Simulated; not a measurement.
**How far is this La2SbAs3 from the hull?**

Theory: DFT PBE, scalar-relativistic, plane waves, PAW. Settings: cutoff 420 eV, Γ-centred meshes spaced at most about 0.3 Å⁻¹, and about 0.25 Å⁻¹ or finer for metals (2π included), Gaussian smearing. No spin polarisation.

Energies over the elements count from the elements' standard structures at the same level, with no fitted energy shifts.

These are static total energies at zero pressure. Spin–orbit coupling, which can matter for Sb, is left out. The reference form of As is held partly by dispersion forces, which this level lacks.

The competitors are the elements and 7 reference phases of this chemical system (from databases or known types: La2Sb, La4Sb3, LaAs, LaAs2, LaSb, LaSb2, SbAs), relaxed at the same level; other known phases may be missing.

The candidate was reached from: Li3LaP2 type (P-3m1).

```cif
data_structure
_symmetry_space_group_name_H-M 'P-3m1'
_symmetry_Int_Tables_number 164
_cell_length_a 4.7421
_cell_length_b 4.7421
_cell_length_c 8.5076
_cell_angle_alpha 90.000
_cell_angle_beta 90.000
_cell_angle_gamma 120.000
_cell_volume 165.69
loop_
_atom_site_label
_atom_site_type_symbol
_atom_site_symmetry_multiplicity
_atom_site_Wyckoff_symbol
_atom_site_fract_x
_atom_site_fract_y
_atom_site_fract_z
_atom_site_occupancy
La1 La 2 d 0.33333 0.66667 0.21861 1
Sb1 Sb 1 a 0.00000 0.00000 0.00000 1
As1 As 1 b 0.00000 0.00000 0.50000 1
As2 As 2 d 0.66667 0.33333 0.42204 1
```

Task: Is it stable, and against what?

Result: Not stable. Its formation energy is -0.769 eV/atom. The lowest competing mixture at this composition is this:

| phase | space group | source | share of atoms | ΔE_f (eV/atom) |
| --- | --- | --- | --- | --- |
| Sb | - | element | 0.1667 | -0.0015 |
| LaAs2 | P2_1/c (No. 14) | Materials Project | 0.5000 | -1.059 |
| LaAs | Fm-3m (No. 225) | Materials Project | 0.3333 | -1.566 |

The lowest database cell of Sb (-0.0015) lies slightly below the reference, hence the non-zero entry.

The mixture lies at -1.052 eV/atom, and the candidate lies 0.28 eV/atom above it. The candidate matches no cell in the subsets of the Crystallography Open Database and the Materials Project at hand. A phase this far over the hull is unlikely to be made.
